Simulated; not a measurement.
Two structure types, many compounds: 4H type, P6₃mc against zinc blende

The same compounds were relaxed in two structure types, A (4H type, P6₃mc) and B (zinc blende). The sign of the energy difference maps which chemistry favours which net.

The reference row is BN. Energies compare within a row alone.

### Data

Computed with a plane-wave PAW program. energies: r²SCAN, total energy at 0 K with the change to a 700 eV cutoff added (comparable within one formula alone); volumes: r²SCAN, relaxed cell; gaps, gap of B: r²SCAN; electronegativity spread: pymatgen's element table; height above the lowest phase: r²SCAN, against the lowest phase of the formula computed here.

Definitions used: ΔE = E(B) − E(A); volume change = V(B)/V(A) − 1; shift = ΔE − ΔE_ref.

| crystal | E of A (eV/atom) | E of B (eV/atom) | V of A (Å³/atom) | V of B (Å³/atom) | gap of A (eV) | gap of B (eV) | electronegativity spread (Pauling) | lower of the two above the lowest phase (meV/atom) | E(B) − E(A) (meV/atom) | volume change (%) | ΔE against the reference (meV/atom) |
|---|---|---|---|---|---|---|---|---|---|---|---|
| AlN | −464.231 | −464.220 | 10.42 | 10.43 | 4.67 | 3.94 | 1.43 | 13 | 11.0 | 0.1 | 20 |
| CdSe | −6873.919 | −6873.919 | 28.85 | 28.84 | 1.07 | 1.04 | 0.86 | 0 | 0.0 | 0.0 | 9 |
| GaN | −2088.192 | −2088.188 | 11.37 | 11.37 | 2.26 | 2.17 | 1.23 | 3 | 4.0 | 0.0 | 13 |
| CdS | −4587.808 | −4587.807 | 25.39 | 25.38 | 1.59 | 1.54 | 0.89 | 1 | 1.0 | 0.0 | 10 |
| BN, reference | −271.996 | −272.005 | 5.89 | 5.88 | 6.08 | 5.00 | 1.00 | 60 | −9.0 | −0.2 | 0 |

Started from generated or typed cells, with no claim that the phase is known: CdSe; GaN; CdS; BN. Runs started from generated or typed cells of the structure named: AlN (for some of its values). No claim is made that these are known or stable phases: AlN. Spin–orbit coupling is left out unless named; in separate runs it moves the gap by CdSe −0.12 eV (r²SCAN); it moves the gap of GaN, CdS by under 0.05 eV.

### Worked example

Worked for CdSe:

- ΔE = 1000 × (−6873.919 − (−6873.919)) = 0.0 meV/atom
- volume change: 100 × (28.84/28.85 − 1) = 0.0 %
- ΔE against the reference: (0.0) − (−9.0) = 9 meV/atom

### Result

Ranking by ΔE, most in favour of B first: BN (−9.0 ± 6.9) ≈ CdSe (0.0 ± 6.9) ≈ CdS (1.0 ± 6.9) ≈ GaN (4.0 ± 6.9) ≈ AlN (11.0 ± 6.9). The ± follows from allowances picked for this note (energies 0.004 eV/atom, energies 0.004 eV/atom, 4 meV/atom on the figure itself), carried to first order and added in quadrature; ≈ joins neighbours closer than their two ± added in quadrature.

A is lower for AlN; B is lower for BN; too close to call: CdSe, GaN, CdS. ΔE rises loosely with the electronegativity spread (rank correlation 0.70), but with five compounds, three of them too close to call, this doesn't establish a trend.

### Caveats

Phases never computed could lie lower. Vibrational terms are left out. The lowest phase of BN computed here is a layered one, run without a dispersion correction, so the 60 meV/atom of BN is uncertain. Caveats that name a compound hold for one or both of its types. Rows are a sample of the formulas computed in both types, kept where one of the types is near the lowest computed phase for half the rows or more. Limits of the draw: compounds alone, the lowest cell of each type. As a rule kept out of such tables: 4f compounds, open-shell compounds run without a Hubbard term, cells found unstable in the tests at hand, cells close to a higher symmetry, and runs set to a pressure or over 12 % in volume from the crystal's fullest run.
